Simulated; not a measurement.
Total density of states per atom from plane-wave PAW PBEsol, in 0.25 eV bins, energy from the Fermi level:

```
E (eV) | states/eV/atom
    -5.20 |  0.00
    -4.95 | ############################ 5.54
    -4.70 | ########################## 5.12
    -4.45 | ##################### 4.16
    -4.20 | ############################## 5.87
    -3.95 | ############ 2.31
    -3.70 | ########## 2.05
    -3.45 | ################## 3.44
    -3.20 | ############### 3.03
    -2.95 | ###### 1.14
    -2.70 | ############ 2.34
    -2.45 | ############################## 5.78
    -2.20 | ## 0.45
    -1.95 | ## 0.33
    -1.70 | ## 0.31
    -1.45 | ## 0.31
    -1.20 | ## 0.33
    -0.95 | ## 0.38
    -0.70 | ## 0.35
    -0.45 | ## 0.33
    -0.20 | ## 0.33
     0.05 | ## 0.32
     0.30 | # 0.24
     0.55 | ## 0.38
     0.80 | ### 0.51
     1.05 | ## 0.35
     1.30 | # 0.29
     1.55 | # 0.25
     1.80 | # 0.26
     2.05 | ## 0.39
     2.30 | ## 0.44
     2.55 | ## 0.43
     2.80 | ## 0.43
     3.05 | ## 0.46
     3.30 | ### 0.49
     3.55 | ### 0.56
     3.80 | ### 0.57
     4.05 | ### 0.55
     4.30 | ### 0.53
     4.55 | ### 0.51
     4.80 | ## 0.49
```

Question: Which compound is it?
A) Si, diamond
B) SiMo2C, P6_3/mmc (Si on 2d, Mo on 4f, C on 2a)
C) MgS, rock salt
D) Ag, diamond

Answer: D, Ag, diamond. Within 0.5 eV of the Fermi level: Ag 5s 74 %, Ag 4d 14 %, outside the projected shells 11 %. Projections are on Löwdin-orthogonalised atomic valence shells; empty p or d shells of many metals are not among them.

Space group Fd-3m (diamond). The start of the workflow was typed in or built on a structure type; neither database checked (COD, Materials Project) lists it. It is not the phase usual at ambient conditions (space group No. 225). Symmetry was held in the PBEsol relaxation. At this level the phase is mechanically unstable. No spin polarisation was allowed. Scalar-relativistic: spin–orbit coupling is off unless named, which matters more the heavier the elements.

Potentials: the earlier of the program's two PAW sets. The files were generated under PBE; for other functionals the program regenerates the frozen cores, and for LDA and PBEsol the local potential too.
